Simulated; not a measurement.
The calculation used DFT PBE, scalar-relativistic, plane waves, PAW. Settings: cutoff 420 eV, Γ-centred meshes spaced at most about 0.3 Å⁻¹, and about 0.25 Å⁻¹ or finer for metals (2π included), Gaussian smearing. No spin polarisation.

All energies are static (0 K, no zero-point motion).

Two forms of SrI₃ were relaxed alike.

A.

```yaml
crystal:
  lattice:
    - [-2.48688, 2.48688, 6.16328]
    - [2.48688, -2.48688, 6.16328]
    - [2.48688, 2.48688, -6.16328]
  atoms:
    - { symbol: Sr, position: [0.00000, 0.00000, 0.00000] }
    - { symbol: I, position: [0.50000, 0.50000, 0.00000] }
    - { symbol: I, position: [0.25000, 0.75000, 0.50000] }
    - { symbol: I, position: [0.75000, 0.25000, 0.50000] }
```

B.

```yaml
crystal:
  lattice:
    - [5.35689, 0.00000, 0.00000]
    - [0.00000, 5.35689, 0.00000]
    - [0.00000, 0.00000, 5.35689]
  atoms:
    - { symbol: Sr, position: [0.00000, 0.00000, 0.00000] }
    - { symbol: I, position: [0.50000, 0.50000, 0.00000] }
    - { symbol: I, position: [0.00000, 0.50000, 0.50000] }
    - { symbol: I, position: [0.50000, 0.00000, 0.50000] }
```

Task: Which form is favoured at zero pressure, and by what margin per atom?

Result: A is lower, by 86 meV/atom. A has space group I4/mmm (No. 139), 38.1 Å³/atom and no gap on its mesh; B has space group Pm-3m (No. 221), 38.4 Å³/atom and no gap. Counting I atoms around Sr (those within 1.25 times the shortest such distance or 1.15 times the sum of covalent radii; a plus sign parts nearer from farther groups), A has Sr 4+8 and B has Sr 12. In A, Sr is surrounded by 4 I at 3.52 Å and 8 I at 3.96 Å; around I on a site of symmetry 4/mmm lie 4 Sr at 3.52 Å and 8 I at 3.96 Å; I on a site of symmetry -4m2 has 4 I at 3.52 Å, 4 I at 3.96 Å and 4 Sr at 3.96 Å. In B, Sr is surrounded by 12 I at 3.79 Å; I is surrounded by 4 Sr at 3.79 Å and 8 I at 3.79 Å. Both come from invented guesses.

These runs have no spin–orbit coupling, which can matter for I. In I4/mmm, Pm-3m an odd number of electrons in the primitive cell allows no gap without spin; a larger cell or a magnetic state could open one. A magnetic state wasn't ruled out in cells without spin, among them I4/mmm, Pm-3m. Cells relaxed within their symmetry can be saddle points.
